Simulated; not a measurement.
Values for one crystal, relaxed and computed with DFT-PBEsol with PAW potentials; other levels are named.

```yaml
volume_per_atom: 27.74 Å³
band_gap: 1.74 eV (direct)
conduction_band_minimum: at Γ
Poisson's ratio: 0.26
valence_band_maximum: at Γ
Formation energy from the elements (no fitted shifts): -0.30 eV/atom
Young's modulus: 17.5 GPa
```

### Question
Which of these materials gives this?
A) RbCdF3, cubic perovskite
B) SnS2, I-42d (Sn on 4a, S on 8d)
C) ZrO2, P4_2/nmc (Zr on 2a, O on 4d)
D) BaZrS3, Pnma (Ba on 4c, Zr on 4a, S on 4c, S on 8d)

### Answer
B, SnS2, I-42d (Sn on 4a, S on 8d)

The workflow started from a Materials Project entry (that database holds measured and hypothetical structures alike); the Crystallography Open Database copy checked does not list it. It is not the phase usual at ambient conditions (space group No. 164). The PBEsol relaxation kept the symmetry of its start; its stability against distortions is not shown here. The references are the lowest solids computed at this level, not always the standard phases. Scalar-relativistic: spin–orbit coupling is off unless named, which matters more the heavier the elements.

Potentials: the later of the program's two PAW sets.
